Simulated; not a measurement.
## Formation energy of CsCl-type AcAs

The computed numbers are results of PBEsol, scalar-relativistic (no spin polarisation) in a plane-wave PAW code at 600 eV, 8×8×8 k-mesh, Gaussian smearing of 0.05 eV; PAW files: the program's generated set soft_2.

The structure was built from a prototype; whether the compound forms in it isn't claimed.

It takes space group Pm-3m (No. 221, cubic). The conventional cell has a = 3.812 Å, b = 3.812 Å, c = 3.812 Å, α = 90.00°, β = 90.00°, γ = 90.00°. Ac (site symmetry m-3m) is surrounded by 8 As at 3.30 Å. As (site symmetry m-3m) has 8 Ac at 3.30 Å as nearest neighbours. (Shells end 15 % past the nearest neighbour.)

The elements were computed in their standard states with the same datasets, cutoff and functional (metals past bismuth relaxed, though not below 94.5 % of their measured volumes, the rest of the way estimated from pressure and bulk modulus). Total energies depend on the potentials used, so only differences within one code and one set of settings carry meaning.

Energy of the relaxed cell (2 atoms, smearing extrapolated to zero): -20673.714 eV. Elements, in eV/atom: Ac -15858.377, As -4813.024.

Question: What is the formation energy?

Answer: [-20673.714 − (1 × -15858.377 + 1 × -4813.024)] / 2 = -1.16 eV/atom, or -112 kJ per mole of atoms.

The value is for 0 K, without zero-point energy. A negative value shows stability against the elements alone, not against other compounds or structures.

Formal charges Ac³⁺, As³⁻ balance and leave closed shells on every ion, yet the run finds no gap: the anions' valence bands overlap the cations' empty bands by 0.6 eV on the mesh. A better functional would shrink the overlap, but with one this large it would likely leave a semimetal or metal.

These numbers lack spin–orbit coupling.

Run times: 5 of the runs behind this (PBEsol single point; inputs of 2 atoms) took 6.5 to 17 s of wall time each (median 7 s), on 4 threads (processor not recorded). The program was a development build.
